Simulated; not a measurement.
B:
```xyz
5
Lattice="2.9165 0.0000 0.0000 0.0000 5.0552 0.0000 0.0000 0.0000 26.0000" Properties=species:S:1:pos:R:3 pbc="T T F"
B      0.0000     1.6578    13.0000
B      0.0000     3.3974    13.0000
B      1.4583     0.8204    13.0000
B      1.4583     2.5276    13.0000
B      1.4583     4.2348    13.0000
```
Free-standing layer in the xy plane with vacuum along z and no interaction between images.

Relaxed with r²SCAN+D4.

Q: All from r²SCAN+D4 (plane waves, PAW), unless another level is named. Give the highest zone-centre frequency.

A: 1123 cm⁻¹.

Q: What about the dynamical stability at Γ?

A: no clearly imaginary mode.

Space group Pmmm (β12 borophene-type). The layer was typed in or built on a layer type; whether it exists free-standing was not checked. It is flat by the symmetry kept. The cell was relaxed with r²SCAN+D4 under the symmetry of its start. As this level gives no gap, phonon frequencies hold no LO–TO term and depend on the k-mesh and smearing (Fermi–Dirac, 0.1 eV here).

Potentials: the later of the program's two PAW sets.
